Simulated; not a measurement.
**Reading a calculation: CmAs in the rocksalt structure**

**What was measured.** A cell as deposited of cubic CmAs (space group Fm-3m), temperature not stated, from the Crystallography Open Database (1975), has a = 5.901 Å and 25.68 Å³/atom.

Computed with an electronic-structure code (plane waves, PAW, 420 eV cutoff): PBEsol, scalar-relativistic, collinear spin, 10×10×10 k-mesh, Gaussian smearing of 0.05 eV. The datasets are the program's generated set soft_2.

The start was a prototype's sites filled with these elements; the Crystallography Open Database holds the compound in this structure.

The relaxed structure (symmetry read at 0.01 Å). The structure is cubic, space group Fm-3m (No. 225). The conventional cell has a = 5.821 Å, b = 5.821 Å, c = 5.821 Å, α = 90.00°, β = 90.00°, γ = 90.00°. Around Cm (site symmetry m-3m) lie 6 As at 2.91 Å. As (site symmetry m-3m) has 6 Cm at 2.91 Å as nearest neighbours. (Shells end 15 % past the nearest neighbour.)

Should it be a metal or an insulator?

Formal charges Cm³⁺, As³⁻ leave Cm³⁺ with an open 5f⁷ shell. The run still finds no gap: within 0.1 eV of the Fermi level the projected states are 53 % Cm 6d, 27 % As 4p, 18 % Cm 5f.

What moment should the f shell carry?

Hund's first rule gives Cm³⁺ with 7 f electrons 7 unpaired spins, a spin moment of 7 μB; the run has 6.65 μB on Cm (atomic spheres) and 7.15 f electrons on orthogonalised orbitals. The moment is close to the ion's, so in this run the shell is localised and nearly fully polarised.

All results together:

* Volume: 24.66 Å³/atom
* Band gap: zero (metallic)
* Density of states at the Fermi level: 0.16 states/(eV·atom)
* Magnetic state: ferromagnetic (the only order tried)
* Site spin moments: Cm 6.65; As -0.08 μB
* Spin moment of the cell: 6.94 μB
* f electrons (orthogonalised atomic orbitals): Cm 7.15

**Against experiment.** PBEsol gives 5.821 Å and 24.66 Å³/atom, −4.0 % in volume (−1.4 % in length) from the database's cell. That is a large miss for PBEsol, or the entry is off. Spin–orbit coupling, left out, also moves the volume of such heavy elements' compounds.

Without a U the 5f levels of Cm lie too near the Fermi level, so their share of the states there, and what hangs on it, is overstated. Scalar-relativistic only: spin–orbit splittings of the heavy atoms' levels are missing. The run wasn't fully tested for a lower electronic state. Site moments are of spin, integrated over atomic spheres. No antiparallel order was tried.

Timing: a run of the calculation behind this (2 atoms in its input, 2 SCF iterations) took 7.5 s of wall time on 4 threads (processor not recorded). The command was `dft run input.yaml --threads 4 --pin off --max-ram 4096MiB --backend cpu --events-out ev --progress --plain --runs-dir out`. The program was a development build.
